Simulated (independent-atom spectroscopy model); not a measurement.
**Neutron scattering length density of TbAl₂Si₂**

Material: TbAl₂Si₂, density 4.468 g/cm³ (from a cell in the Crystallography Open Database). Calculated from tabulated bound coherent scattering lengths (real part) and cross sections, with absorption scaled as 1/v; nuclear scattering only.

Wavelength 1 Å.

| Quantity | Value |
| --- | --- |
| Scattering length density | 2.25 × 10⁻⁶ Å⁻² |
| Critical q | 0.0106 Å⁻¹ |
| Absorption coefficient | 0.135 cm⁻¹ |
| Incoherent coefficient | 0.000284 cm⁻¹ |
| N × coherent cross section (no crystal structure) | 0.142 cm⁻¹ |
| 1/e length, absorption and incoherent | 74.1 mm |
| X-ray scattering length density at Cu Kα (rₑNΣf₁, Henke) | 31.2 × 10⁻⁶ Å⁻² |
